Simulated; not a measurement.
ZnO (P6_3mc), relaxed and computed with several functionals (plane waves, PAW).

| functional | a (Å) | c (Å) | V (Å³/atom) | gap (eV) | B₀ by P(V) fit (GPa) |
|---|---|---|---|---|---|
| HSE06 | 3.237 | 15.784 | 11.93 | 2.42 | 145 |
| PBE | 3.270 | 15.963 | 12.32 | 0.67 | 129 |
| LDA | 3.178 | 15.526 | 11.32 | 0.73 | 161 |

Built on a structure type that need not be the filed one of that space group: ZnO, P6_3mc (Pearson symbol hP12). Not the usual ambient phase: ZnO, P6_3mc (Pearson symbol hP12). All cells were relaxed under the symmetry of their starts (and spin orders); stability against distortions was not tested throughout.

Potentials: the later of the program's two PAW sets.

The program is a plane-wave DFT code.
